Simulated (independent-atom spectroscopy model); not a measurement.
Model calculation of the specular X-ray reflectivity by Parratt recursion with Névot-Croce roughness and Henke factors; no beam divergence or background; θ is the grazing angle of incidence, not 2θ. Photon energy 8047.8 eV (λ = 1.5406 Å).

Question: A film of MgF₂ lies on SiC (density 3.21 g/cm³, roughness 0.5 nm). What thickness, density and surface roughness give this curve?

(θ (°), log₁₀ R): (0.070, 0.00), (0.090, 0.00), (0.110, 0.00), (0.130, -0.01), (0.150, -0.01), (0.170, -0.01), (0.190, -0.01), (0.210, -0.01), (0.230, -0.02), (0.250, -0.06), (0.270, -0.51), (0.290, -1.01), (0.310, -1.26), (0.330, -1.27), (0.350, -1.49), (0.370, -1.77), (0.390, -1.81), (0.410, -1.82), (0.430, -1.96), (0.450, -2.18), (0.470, -2.28), (0.490, -2.26), (0.510, -2.30), (0.530, -2.46), (0.550, -2.63), (0.570, -2.67), (0.590, -2.64), (0.610, -2.69), (0.630, -2.83), (0.650, -2.98), (0.670, -3.01), (0.690, -2.98), (0.710, -3.01), (0.730, -3.13), (0.750, -3.28), (0.770, -3.32), (0.790, -3.28), (0.810, -3.29), (0.830, -3.39), (0.850, -3.54), (0.870, -3.60), (0.890, -3.57), (0.910, -3.55), (0.930, -3.63), (0.950, -3.77), (0.970, -3.86), (0.990, -3.84), (1.010, -3.80), (1.030, -3.85), (1.050, -3.97), (1.070, -4.09), (1.090, -4.10), (1.110, -4.05), (1.130, -4.06), (1.150, -4.16), (1.170, -4.30), (1.190, -4.35), (1.210, -4.30), (1.230, -4.28), (1.250, -4.34)

Answer: The curve was made with thickness 40.2 nm, density 3.07 g/cm³ and roughness 0.56 nm. In a fit the fringe spacing fixes the thickness, the fringe contrast the density (the film is lighter than the substrate, whose critical angle can dominate), and the decay at high angle the roughness. Three successive clear minima on this grid, from 0.97° to 1.19°, give λ/(2Δsin θ) ≈ 40 nm without a refraction correction.
